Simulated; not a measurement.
With DFT-PBE with PAW potentials, YP in the rock salt structure (Fm-3m) relaxes to a = 5.670 Å. P has 6 nearest neighbours from 2.84 Å (octahedral); Y has 6 nearest neighbours from 2.84 Å (octahedral). Against the elements it lies at -1.67 eV/atom, with no fitted shifts.

Electronic character: metallic (no gap).

An equation-of-state fit gives a bulk modulus of 85.3 GPa.

The workflow started from an entry of the Crystallography Open Database (COD). Its standing as an ambient phase is unchecked. The PBE relaxation kept the symmetry of its start; whether a distortion lowers the energy is not shown. No spin polarisation was allowed. The references are the lowest solids computed at this level, not always the standard phases. Scalar-relativistic: spin–orbit coupling is off unless named, which matters more the heavier the elements.

Potentials: the later of the program's two PAW sets.
